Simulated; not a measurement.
A run. Input:

Input:
```yaml
crystal:
  lattice:
    - [6.766676018, 0.0, 0.0]
    - [0.0, 6.766676018, 0.0]
    - [0.0, 0.0, 7.0073337073]
  atoms:
    - { symbol: In, position: [0.5, 0.0, 0.0] }
    - { symbol: In, position: [0.5, 0.0, 0.5] }
    - { symbol: In, position: [0.0, 0.5, 0.5] }
    - { symbol: In, position: [0.0, 0.5, 0.0] }
    - { symbol: In, position: [0.6545268052, 0.6545268052, 0.2560716868] }
    - { symbol: In, position: [0.3454731948, 0.3454731948, 0.7439283132] }
    - { symbol: In, position: [0.8454731948, 0.1545268052, 0.7560716868] }
    - { symbol: In, position: [0.1545268052, 0.8454731948, 0.2439283132] }
    - { symbol: In, position: [0.3454731948, 0.3454731948, 0.2560716868] }
    - { symbol: In, position: [0.6545268052, 0.6545268052, 0.7439283132] }
    - { symbol: In, position: [0.1545268052, 0.8454731948, 0.7560716868] }
    - { symbol: In, position: [0.8454731948, 0.1545268052, 0.2439283132] }
    - { symbol: Co, position: [0.8496304744, 0.8496304744, 0.0] }
    - { symbol: Co, position: [0.1503695256, 0.1503695256, 0.0] }
    - { symbol: Co, position: [0.6503695256, 0.3496304744, 0.5] }
    - { symbol: Co, position: [0.3496304744, 0.6503695256, 0.5] }
kpoints:
  mp_grid: { grid: [6, 6, 6] }
basis: { xc_grid: 2 }
hamiltonian:
  xc: pbesol
  pseudopotentials: { kind: paw }
scf:
  occupations: { method: gaussian, width: 0.1 }
relax:
  f_tol: 0.002
  max_steps: 60
  cell: { stress_tol: 0.008 }
output: { eigenvalues: true }
```

Output (shortened):

```
Pseudopotential: In, paw, valence charge 13
Pseudopotential: Co, paw, valence charge 17
Functional definition: PBEsol
Crystal: 16 atoms, lattice volume = 320.851 Å³
Basis set: ecut = 420 eV, 6279 PW (Γ), exchange–correlation on 96×96×96 points (8 copies of the dense FFT grid, shifted against one another)
Bands: 135, of which v1, the nominal top of the filled ones, is band 112 counted from 1 (111 counted from 0)
Symmetry: 16 space group operations
Space group: P42/mnm (ITA 136), of the structure as read, at distance tolerance 6.8e-5 Å
k-points: 40 of 216
SCF 1 converged in 8 iterations: F = -86677.903139 eV  dr2 = 8.74e-8
relax step   1: F+E_penalty+E_count = -86677.90313902 eV  Δ(F+E_penalty+E_count) = +0.000e0 eV  max|allowed force component| = 9.345e-3 eV/Å  Δτ_max = 0.0000 Å  P = +0.004 GPa  Ω = 320.851 Å³  (8 SCF iters, dr2 threshold 1.00e-7 eV, accepted)
Crystal: 16 atoms, lattice volume = 320.911 Å³
SCF 2 converged in 6 iterations: F = -86677.903160 eV  dr2 = 2.60e-9
relax step   2: F+E_penalty+E_count = -86677.90315968 eV  Δ(F+E_penalty+E_count) = -2.066e-5 eV  max|allowed force component| = 3.926e-3 eV/Å  Δτ_max = 0.0013 Å  P = -0.006 GPa  Ω = 320.911 Å³  energy of the carried Pulay correction = -2.362e-5 eV  (6 SCF …
Crystal: 16 atoms, lattice volume = 320.873 Å³
SCF 3 converged in 6 iterations: F = -86677.903200 eV  dr2 = 1.24e-9
relax step   3: F+E_penalty+E_count = -86677.90320033 eV  Δ(F+E_penalty+E_count) = -4.065e-5 eV  max|allowed force component| = 1.022e-3 eV/Å  Δτ_max = 0.0008 Å  P = +0.002 GPa  Ω = 320.873 Å³  energy of the carried Pulay correction = -8.600e-6 eV  (6 SCF …
Crystal: 16 atoms, lattice volume = 320.873 Å³
the search or the solves at the SCF's close seem to have found levels that the self-consistency loop had missed (the run counts 1) …
SCF 4 converged in 11 iterations: F = -86677.903214 eV  dr2 = 6.97e-17
relax step   4: F+E_penalty+E_count = -86677.90321355 eV  Δ(F+E_penalty+E_count) = -1.322e-5 eV  max|allowed force component| = 1.024e-3 eV/Å  Δτ_max = 0.0000 Å  P = +0.002 GPa  Ω = 320.873 Å³  stress off target by 2.81e-3 GPa  SCF on the basis re-selected at …
SCF converged after 11 iterations
Stability not checked: this state was not tested for a lower state beside it, because too few of the mixer's solves of this state at the end of the SCF gave a …
Free energy (F): -86677.903214 eV
Harris-Foulkes:  -86677.903214 eV  (|F-HF|=2.91e-11)
Internal energy: -86677.885443 eV  (E = F + TS)
E sigma→0 (E₀):  -86677.894328 eV
Entropy (-TS):   -0.017771 eV (-1.111 meV/atom)
Fermi energy:    12.754437 eV
--- Per-component energies (eV) ---
  E_band       = -1269.780086
  E_kinetic    = 4751.427086
  E_local      = -28880.726312  (includes V_loc(G=0)·N_el)
  E_nonlocal   = 6259.674980
  E_hartree    = 12112.781531
  E_xc         = -3202.331148
  E_vxc        = -2029.014876  (∫ρ·V_xc dr)
  E_paw        = -54945.544073  (= ΣΔE_a)
  E_vpaw       = -5596.704554  (= ΣTr[D̂ρ^β])
  E_aug_tail   = 0.000528  (compensation charges beyond the density's cutoff)
  E_ewald      = -22776.752542
  E_core_change = 3.584507  (= ΣΔE_core)
  E_smearing   = -0.017771  (= −TS)
  E_closure    =  0.000000  (closes the sum)
  Σ components = -86677.903214   (vs F -86677.903214, Δ=0.00e0)
--- Forces (eV/Å), atoms counted from 1 ---
  atom   1  In     0.00000000     0.00000000     0.00000000
  atom   2  In     0.00000000     0.00000000     0.00000000
  atom   3  In     0.00000000     0.00000000     0.00000000
  atom   4  In     0.00000000     0.00000000     0.00000000
  atom   5  In    -0.00005536    -0.00005536     0.00014922
  atom   6  In     0.00005536     0.00005536    -0.00014922
  atom   7  In     0.00005536    -0.00005536     0.00014922
  atom   8  In    -0.00005536     0.00005536    -0.00014922
  atom   9  In     0.00005536     0.00005536     0.00014922
  atom  10  In    -0.00005536    -0.00005536    -0.00014922
  atom  11  In    -0.00005536     0.00005536     0.00014922
  atom  12  In     0.00005536    -0.00005536    -0.00014922
  atom  13  Co     0.00102357     0.00102357     0.00000000
  atom  14  Co    -0.00102357    -0.00102357     0.00000000
  atom  15  Co    -0.00102357     0.00102357     0.00000000
  atom  16  Co     0.00102357    -0.00102357     0.00000000
  max |Σ_I F_I| component: 3.58e-17 eV/Å
--- Stress (GPa, compression-positive) ---
        0.002807       0.000000       0.000000
        0.000000       0.002807       0.000000
        0.000000       0.000000       0.001640
  P = ⅓ Tr σ = 0.0024 GPa (0.024 kbar)
--- Band table (eV; the first three rows and the last of 40) ---
  k-point 0: bands = ["-81.4802", "-81.4801", "-81.4788", "-81.4788", "-45.0180", "-45.0180", "-45.0168", "-45.0168", "-44.9201", "-44.9197", "-44.9019", "-44.9015", "-44.9012", "-44.9012", "-44.9001", "-44.9001", "-2.2771", "-2.2771", "-2.2758", "-2.2723", …
  k-point 1: bands = ["-81.4802", "-81.4801", "-81.4788", "-81.4788", "-45.0180", "-45.0180", "-45.0168", "-45.0168", "-44.9200", "-44.9197", "-44.9019", "-44.9016", "-44.9012", "-44.9012", "-44.9001", "-44.9001", "-2.2681", "-2.2681", "-2.2594", "-2.2560", …
  k-point 2: bands = ["-81.4801", "-81.4801", "-81.4788", "-81.4788", "-45.0180", "-45.0180", "-45.0168", "-45.0168", "-44.9200", "-44.9198", "-44.9018", "-44.9016", "-44.9012", "-44.9012", "-44.9001", "-44.9001", "-2.2465", "-2.2465", "-2.2227", "-2.2050", …
  k-point 39: bands = ["-81.4801", "-81.4801", "-81.4788", "-81.4788", "-45.0184", "-45.0184", "-45.0164", "-45.0164", "-44.9198", "-44.9198", "-44.9017", "-44.9017", "-44.9013", "-44.9013", "-44.9000", "-44.9000", "-2.2063", "-2.2063", "-2.1901", "-2.1901", …
--- Relaxed structure (3 steps of the walk, 3 accepted, 1 SCFs on fresh bases) ---
  F+E_penalty+E_count = -86677.90321355 eV   max|allowed force component| = 1.024e-3 eV/Å   (the final SCF, on the basis selected at the relaxed cell)
  cell:  # Å, volume = 320.8730 Å³
    - [6.765306728193065, 0.0, 0.0]
    - [0.0, 6.765306728193065, 0.0]
    - [0.0, 0.0, 7.010649482814558]
  atoms:
    - { symbol: In, position: [0.5, 0.0, 0.0] }
    - { symbol: In, position: [0.5, 0.0, 0.49999999999999994] }
    - { symbol: In, position: [0.0, 0.5, 0.49999999999999994] }
    - { symbol: In, position: [0.0, 0.5, 0.0] }
    - { symbol: In, position: [0.6544799107805332, 0.6544799107805332, 0.2561258984512108] }
    - { symbol: In, position: [0.34552008921946653, 0.34552008921946653, 0.7438741015487892] }
    - { symbol: In, position: [0.8455200892194666, 0.15447991078053347, 0.7561258984512107] }
    - { symbol: In, position: [0.15447991078053347, 0.8455200892194666, 0.2438741015487891] }
    - { symbol: In, position: [0.34552008921946653, 0.34552008921946653, 0.2561258984512108] }
    - { symbol: In, position: [0.6544799107805332, 0.6544799107805332, 0.7438741015487892] }
    - { symbol: In, position: [0.15447991078053347, 0.8455200892194666, 0.7561258984512107] }
    - { symbol: In, position: [0.8455200892194666, 0.15447991078053347, 0.2438741015487891] }
    - { symbol: Co, position: [0.8496959197423595, 0.8496959197423595, 0.0] }
    - { symbol: Co, position: [0.15030408025764047, 0.15030408025764047, 0.0] }
    - { symbol: Co, position: [0.6503040802576406, 0.3496959197423595, 0.49999999999999994] }
    - { symbol: Co, position: [0.3496959197423595, 0.6503040802576406, 0.49999999999999994] }
```

Cost: about 10 core-minutes (a rough figure) on shared cores.

Space group P4_2/mnm. The workflow started from a Materials Project entry (that database holds measured and hypothetical structures alike); the Crystallography Open Database files this formula in space group No. 136, but the cells were not matched. Its standing as an ambient phase is unchecked. Symmetry was held in the PBEsol relaxation; whether a distortion lowers the energy is not shown. No spin polarisation was allowed. Scalar-relativistic: spin–orbit coupling is off unless named, which matters more the heavier the elements.

Potentials: the later of the program's two PAW sets.

The program is a plane-wave DFT code.
